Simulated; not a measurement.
CoMo (P-6m2), the program, DFT, LDA, PAW with the program's default frozen-core files, scalar-relativistic.

Command: `dft run input.yaml --threads 1 --pin off --max-ram 3072MiB --backend cpu --events-out ev --progress --plain --runs-dir out`

```yaml
crystal:
  lattice:
    - [2.6949279053, 0.0, 0.0]
    - [-1.3474639526, 2.3338760273, 0.0]
    - [0.0, 0.0, 4.183618]
  atoms:
    - { symbol: Co, position: [0.6666666667, 0.3333333333, 0.5], spin: 23.0 }
    - { symbol: Mo, position: [0.3333333333, 0.6666666667, 0.0] }
magnetization:
  spin_polarized: true
  initial_magnetization: 23.0
  spin_locking: { lock_magnetization: hard }
kpoints:
  mp_grid: { grid: [14, 14, 8] }
scf:
  occupations: { method: fermi_dirac, width: 0.05 }
  max_iter: 100
  lower_state_search: "off"
hamiltonian:
  xc: lda
  pseudopotentials: { kind: paw }
output:
  forces: true
  stress: true
  eigenvalues: true
  write_density: true
  write_potential: true
  elf: true
  volumetric_format: npy
```

Q: How does this run end?

A: Self-consistency was reached. The held moment exceeds what the valence shells can carry, so semicore states are emptied in one spin channel; any energy it gives is meaningless.
```
Warning: output.stress: scf.convergence.dr2_threshold = 1e-7 eV (the SCF's general default) is looser than the 2e-10 eV advised for a printed stress (1e-10 eV for each atom of the cell: 2). What an SCF threshold leaves in a stress goes as its square root, and in the free energy as the threshold itself, and one threshold admits the most on a small cell: of the crystals measured, under no hybrid fun …
Engine: dft
Pseudopotentials: kind: paw
Pseudopotential: Co, paw, valence charge 17, recommended cutoff 420 eV (normal), Co.paw
Pseudopotential: Mo, paw, valence charge 14, recommended cutoff 420 eV (normal), Mo.paw
Functional definition: SPW92
  exchange = slater_x
  correlation = pw_c
Crystal: 2 atoms, lattice volume = 26.313 Å³
Basis set: ecut = 420 eV, 535 PW (Γ)
Bands: 33, of which v1, the nominal top of the filled ones, is band 16 counted from 1 (15 counted from 0)
Symmetry: 12 space group operations
Space group: P-6m2 (ITA 187), of the structure as read, at distance tolerance 3.0e-5 Å
Magnetic group: BNS 187.209 (UNI 1439), of the structure as read, at distance tolerance 3.0e-5 Å
k-points: 120 of 1568 (time reversal used)
Non-local potential: Co, projectors of the file, l = 0: 3, l = 1: 2, l = 2: 3, l = 3: 1
Non-local potential: Mo, projectors of the file, l = 0: 3, l = 1: 2, l = 2: 2, l = 3: 1
PAW form: soft (Blöchl's): semilocal exchange-correlation on the pseudo side does not see the compensation charge
PAW frozen core: Co, regenerated for the run's functional, and the local potential with it (the file was generated under x = pbe(κ = 0.804, μ = 0.2195149727645171), c = pbe(β = 0.06672455060314922))
PAW frozen core: Mo, regenerated for the run's functional, and the local potential with it (the file was generated under x = pbe(κ = 0.804, μ = 0.2195149727645171), c = pbe(β = 0.06672455060314922))
PAW one-centre angular grid: Co, 590 points (default); XC on 64 Gauss nodes
PAW one-centre angular grid: Mo, 590 points (default); XC on 64 Gauss nodes
Initial density: superposition of atomic densities (chi_scale 0.1, normalization cell)
Starting moments: Σ|m| = 23 μB on 1 of 2 sites
Initial wavefunctions: pseudopotential atomic-orbital guess
Functional: x = slater, c = lda
SCF iter   1: F=—  HF=-9601.906394 eV  |F-HF|=—  |Δ(HF+E_count)|=         —  Δρ=1.02e0 (↑1.02e0 ↓7.16e-1)  dr2=4.61e1  dr2_m=1.73e2  M=23.000 μB ∫|m|=23.000 μB  β_m=0.30  ethr=3.10e-3  ⟨swp⟩=7.1  Hψ=36150  notcnv=0  defer=9
preconditioner: auto → none  [metal: Δε(μ)=0.010 eV  Ē_g=n/a eV  σ=0.050 eV  W_gap=0.05  n_scr=8 (ndim 8)  ℏωp=31.6 eV  f_vac=0.000  D(μ)=8.71/eV (n_scr^D=220)  sad-step TF]
SCF iter   2: F=—  HF=-9613.763342 eV  |F-HF|=—  |Δ(HF+E_count)|=    1.19e1  Δρ=7.05e-1 (↑7.05e-1 ↓5.09e-1)  dr2=2.45e1  dr2_m=8.42e1  M=23.000 μB ∫|m|=23.000 μB  β_m=0.64  ethr=3.10e-3  ⟨swp⟩=3.5  Hψ=21614  notcnv=0  defer=612
[...]
SCF iter  11: F=—  HF=-9625.164233 eV  |F-HF|=—  |Δ(HF+E_count)|=   6.75e-6  Δρ=2.11e-5 (↑6.78e-6 ↓2.11e-5)  dr2=1.26e-7  dr2_m=2.42e-8  M=23.000 μB ∫|m|=23.000 μB  β_m=0.85  ethr=3.23e-10  ⟨swp⟩=15.7  Hψ=54875  notcnv=0
iter 12 met the thresholds in force, and the SCF goes on: an eigenvalue changes by 1.34 meV, over its tolerance of 0.50 meV (output.eigenvalues, Limitations)
SCF iter  12: F=-9625.164233 eV  HF=-9625.164233 eV  |F-HF|=4.34e-8  |Δ(HF+E_count)|=   8.75e-9  Δρ=1.59e-5 (↑8.35e-7 ↓1.59e-5)  dr2=6.46e-8  dr2_m=1.61e-8  M=23.000 μB ∫|m|=23.000 μB  β_m=0.92  ethr=3.23e-10  ⟨swp⟩=7.1  Hψ=30384  notcnv=0
SCF iter  13: F=-9625.164233 eV  HF=-9625.164233 eV  |F-HF|=6.10e-9  |Δ(HF+E_count)|=   3.10e-9  Δρ=5.87e-6 (↑3.24e-7 ↓5.87e-6)  dr2=9.18e-9  dr2_m=2.13e-9  M=23.000 μB ∫|m|=23.000 μB  ethr=2.08e-10  ⟨swp⟩=5.3  Hψ=30850  notcnv=0
SCF 1 converged in 13 iterations: F = -9625.164233 eV  dr2 = 9.18e-9
  greatest PAW one-centre occupation: 1.420 electrons in one spin orbital (limit 2), on the Co atom at site 0 (counted from 0), in its partial waves of l = 1
SCF converged after 13 iterations
[...]
Free energy (F): -9625.164233 eV
Harris-Foulkes:  -9625.164233 eV  (|F-HF|=6.10e-9)
Internal energy: -9625.150617 eV  (E = F + TS)
E sigma→0 (E₀):  -9625.157425 eV
Entropy (-TS):   -0.013617 eV (-6.808 meV/atom)
Fermi energy:    -1.600757 (↑ 38.927641, ↓ -42.219504) eV
--- Per-component energies (eV) ---
  E_band       = -211.272619
  E_kinetic    = 1002.347286
  E_local      = -3481.828775  (includes V_loc(G=0)·N_el)
  E_nonlocal   = 625.918496
  E_hartree    = 1325.277207
  E_xc         = -352.923547
  E_vxc        = -454.314449  (∫ρ·V_xc dr)
  E_paw        = -4497.394319  (= ΣΔE_a)
  E_vpaw       = -553.953155  (= ΣTr[D̂ρ^β])
  E_aug_tail   = 0.000074  (compensation charges beyond the density's cutoff)
  E_ewald      = -4247.438106
  E_core_change = 0.891067  (= ΣΔE_core)
  E_smearing   = -0.013617  (= −TS)
  E_closure    = 0.000000  (closes the sum)
  Σ components = -9625.164233   (vs F -9625.164233, Δ=0.00e0)
--- Forces (eV/Å), atoms counted from 1 ---
  atom   1  Co     0.00000000     0.00000000     0.00000000
  atom   2  Mo    -0.00000000     0.00000000     0.00000000
  max |Σ_I F_I| component: 4.16e-17 eV/Å
--- Stress (GPa, compression-positive) ---
      509.112664       0.000000       0.000000
       -0.000000     509.112664       0.000000
        0.000000       0.000000     519.692516
  P = ⅓ Tr σ = 512.6393 GPa (5126.393 kbar)
--- Band table (eV; the first three rows and the last of 240) ---
  k-point 0 ↑: bands = ["-86.0413", "-53.9503", "-49.2697", "-49.1179", "-49.1179", "-26.8349", "-26.4188", "-26.4188", "8.0336", "8.8061", "8.8061", "8.9589", "8.9589", "9.7679", "9.8846", "11.1435", "11.1435", "13.4699", "13.4699", "18.6525", "24.2366", "31.5772", "36.6539", "37.1397", "37.1397", "39.0718", "39.0718", "40.0070", "40.0070", "40.3626", "43.9061", "46.8267", "49.1984"]
  k-point 1 ↑: bands = ["-86.0413", "-53.9505", "-49.2691", "-49.1179", "-49.1179", "-26.8364", "-26.4188", "-26.4188", "8.0756", "8.7916", "8.7916", "8.9587", "8.9587", "9.8002", "10.0000", "11.1675", "11.1675", "13.4645", "13.4645", "17.7990", "25.2008", "31.5525", "36.2323", "37.0549", "37.0549", "38.6266", "38.6266", "40.7298", "41.0043", "41.0043", "44.1752", "45.9717", "47.5281"]
  k-point 2 ↑: bands = ["-86.0412", "-53.9512", "-49.2679", "-49.1179", "-49.1179", "-26.8401", "-26.4188", "-26.4188", "8.1856", "8.7675", "8.7675", "8.9473", "8.9473", "9.6903", "10.5625", "11.2281", "11.2281", "13.4499", "13.4499", "16.1279", "27.1483", "31.4993", "35.4668", "36.6530", "36.6530", "38.8022", "38.8022", "40.6739", "42.5867", "42.5867", "44.7333", "45.2335", "45.2335"]
  k-point 119 ↓: bands = ["-79.2253", "-42.5622", "-42.4787", "-42.4689", "-41.9347", "-15.2118", "-15.0559", "-14.7750", "15.1802", "15.3616", "15.3862", "15.5469", "15.7546", "21.2225", "21.8269", "21.8535", "22.9703", "24.2778", "28.7239", "31.8709", "32.6496", "33.4533", "34.7701", "35.8257", "43.7297", "46.0438", "46.7249", "48.2061", "49.4439", "50.6200", "54.2436", "56.5217", "57.2971"]
```

The run behind this (2 atoms in its input) needed 45 s on one thread of Arm Neoverse V1, with a peak memory of 0.45 GiB. The host was shared, so the time is rough. The program was a development build.
